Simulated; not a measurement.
EuHg3 in the AuCu3-type structure

Level of theory: DFT, PBE, scalar-relativistic, collinear spin; plane waves to 420 eV with PAW datasets, 8×8×4 k-mesh, Gaussian smearing of 0.05 eV. The datasets are the program's generated set soft_2.

```yaml
crystal:
  lattice:
    - [4.79029, 0.00000, 4.79029]
    - [0.00000, 4.79029, 4.79029]
    - [0.00000, 0.00000, 9.58058]
  atoms:
    - { symbol: Eu, position: [0.00000, 0.00000, 0.00000] }
    - { symbol: Hg, position: [0.00000, 0.50000, 0.00000] }
    - { symbol: Hg, position: [0.50000, 0.50000, 0.50000] }
    - { symbol: Hg, position: [0.50000, 0.00000, 0.00000] }
    - { symbol: Eu, position: [0.00000, 0.00000, 0.50000] }
    - { symbol: Hg, position: [0.00000, 0.50000, 0.50000] }
    - { symbol: Hg, position: [0.50000, 0.50000, 0.00000] }
    - { symbol: Hg, position: [0.50000, 0.00000, 0.50000] }
```

The cell came from substitution into a structure type; whether the compound takes it is for experiment to say.

Magnetic state: antiferromagnetic, site spin moments Eu 6.87, -6.87 μB.

The cell above was scaled in volume, its shape and atoms being fixed by the lattice's symmetry. Energies are counted from the cell above.

Cell and atoms are those of this level's equilibrium.

```csv
V (Å³/atom),ΔE (meV/atom),P (GPa),largest moment (μB)
25.97,9.8,2.2,6.84
26.38,5.0,1.5,6.85
26.93,1.2,0.7,6.86
27.48,0.0,0.0,6.87
28.03,1.1,-0.6,6.88
28.58,?,?,?
29.40,11.9,-1.8,6.90
30.23,22.8,-2.4,6.91
```

(1) Fill in the withheld row.

(2) What do the points give for the equilibrium volume, the bulk modulus and its pressure derivative (third-order Birch–Murnaghan)?

Answers:

(1) ΔE (meV/atom): 4.2, P (GPa): -1.2, largest moment (μB): 6.89.

(2) V0 = 27.48 Å³/atom, B0 = 33 GPa, B0′ = 6.0.

B0·V0 = 33.2 GPa × 27.48 Å³ = 5.70 eV/atom sets the scale: near the minimum ΔE ≈ ½ B0 V0 x², with x = V/V0 − 1, and a pressure of 0.3 GPa squeezes the volume by about 1 %. At the ends of the curve: x = −5.5 % predicts 8.6 meV/atom and the run gives 9.8; x = +10.0 % predicts 28.5 meV/atom and the run gives 22.8. The lopsidedness is anharmonic: atoms resist being pushed together more than being pulled apart.

Without a U the 4f levels of Eu lie too near the Fermi level, so their share of the states there, and what hangs on it, is overstated. These numbers lack spin–orbit coupling. The run wasn't fully tested for a lower electronic state. Site moments are of spin, integrated over atomic spheres. The run is a metal.

Cost: 8 of the runs behind this (inputs of 8 atoms) took 27 s to 3.1 min of wall time each (median 31 s), on 2 threads of Arm Neoverse V2. Launch command: `dft run input.yaml --threads 2 --pin off --max-ram 2662MiB --backend cpu --events-out ev --progress --plain --runs-dir out`. The hosts were shared, and the program was a development build.
